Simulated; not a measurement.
TiO2:
```
TiO2
1.0
    4.78107     0.00000     0.00000
    0.00000     4.86155     0.00000
   -0.87474     0.00000     4.92557
Ti O
4 8
Cartesian
  0.70782   2.16325   3.51514
  3.19851   2.69830   1.41043
  2.76114   4.59403   3.87322
  1.14519   0.26752   1.05235
  1.27415   3.60440   4.77443
  2.63218   1.25715   0.15114
  2.19481   1.17363   2.61393
  1.71152   3.68793   2.31164
  0.00827   1.59375   1.70797
  3.89806   3.26780   3.21760
  4.33543   4.02453   0.75482
 -0.42910   0.83703   4.17075
```

Relaxed with PBEsol. Special points in fractions of this cell's reciprocal vectors: Γ (0.000, 0.000, 0.000); Z (0.000, 0.500, 0.000); D (0.000, 0.500, 0.500); B (0.000, 0.000, 0.500); A (-0.500, 0.000, 0.500); E (-0.500, 0.500, 0.500); C2 (-0.500, 0.500, 0.000); Y2 (-0.500, 0.000, 0.000).

Task: List the band energies nearest the valence-band maximum at these points for DFT-PBEsol with PAW potentials.

Result: In eV from the valence-band maximum; about four levels below and three above (degenerate sets whole), none deeper than 8.9 eV; points with the same levels are listed once.

```json
[
 {"k": "Γ", "below": "-0.69 -0.65 -0.02 -0.01", "above": "2.45 2.51 2.95"},
 {"k": "Z", "below": "-1.00 -1.00 -0.40 -0.40", "above": "2.85 2.85 3.22 3.22"},
 {"k": "D", "below": "-1.17 -1.17 -0.85 -0.85", "above": "2.68 2.68 2.80 2.80"},
 {"k": "B", "below": "-1.14 -1.14 -0.44 -0.44", "above": "2.65 2.65 2.86 2.86"},
 {"k": "A", "below": "-1.16 -1.16 -0.63 -0.63", "above": "2.33 2.33 3.30 3.30"},
 {"k": "E", "below": "-1.24 -1.24 -0.95 -0.95", "above": "2.56 2.56 2.94 2.94"},
 {"k": "C2", "below": "-1.03 -1.03 -0.81 -0.81", "above": "2.74 2.74 2.96 2.96"},
 {"k": "Y2", "below": "-0.89 -0.80 -0.50 -0.10", "above": "2.25 2.88 2.92"}
]
```

Space group P2_1/c. The workflow started from a Materials Project entry (that database holds measured and hypothetical structures alike); the Crystallography Open Database files this formula in space group No. 14, but the cells were not matched. It is not the phase usual at ambient conditions (space group No. 61, 136, 141). The PBEsol relaxation kept the symmetry of its start; its stability against distortions is not shown here. The run is not spin-polarised.

Potentials: the earlier of the program's two PAW sets. The files were generated under PBE; for other functionals the program regenerates the frozen cores, and for LDA and PBEsol the local potential too.
